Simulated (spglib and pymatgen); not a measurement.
The cell below is in an arbitrary setting: basis, origin, orientation and order of atoms are not standard.

```yaml
crystal:
  lattice:
    - [2.98632, 3.27129, -3.99445]
    - [-1.81056, 4.87972, -1.81038]
    - [-1.02866, 5.36305, 3.62307]
  atoms:
    - { symbol: Hf, position: [0.61502, 0.71824, 0.95996] }
    - { symbol: Hf, position: [0.36502, 0.71824, 0.45996] }
    - { symbol: O, position: [0.86071, 0.08846, 0.27485] }
    - { symbol: O, position: [0.68422, 0.71824, 0.64507] }
    - { symbol: O, position: [0.29582, 0.71824, 0.77485] }
    - { symbol: O, position: [0.29582, 0.71824, 0.14507] }
    - { symbol: O, position: [0.68422, 0.71824, 0.27485] }
    - { symbol: O, position: [0.23093, 0.34802, 0.64507] }
    - { symbol: O, position: [0.74911, 0.08846, 0.77485] }
    - { symbol: O, position: [0.11933, 0.34802, 0.14507] }
    - { symbol: Si, position: [0.11502, 0.71824, 0.95996] }
    - { symbol: Si, position: [0.86502, 0.71824, 0.45996] }
```

What is the symmetry of this crystal? Give space group, standard cell and sites.

Tetragonal, point group 4/mmm, Pearson symbol tI24; the primitive cell holds 12 atoms. Sites, in one of the equivalent choices of origin:

Space group I4₁/amd, origin choice 1 (No. 141); a = b = 6.553 Å, c = 5.964 Å, α = β = γ = 90.00°

```tsv
atom	site	symmetry	x	y	z
Hf	4a	-4m2	0.0000	0.0000	0.0000
Si	4b	-4m2	0.0000	0.0000	0.5000
O	16h	.m.	0.3149	0.0000	0.0692
```

The structure is the DFT-relaxed one (GGA, GGA+U or r2SCAN) of Materials Project entry mp-4609. (spglib and pymatgen; tolerance 0.01 Å.)
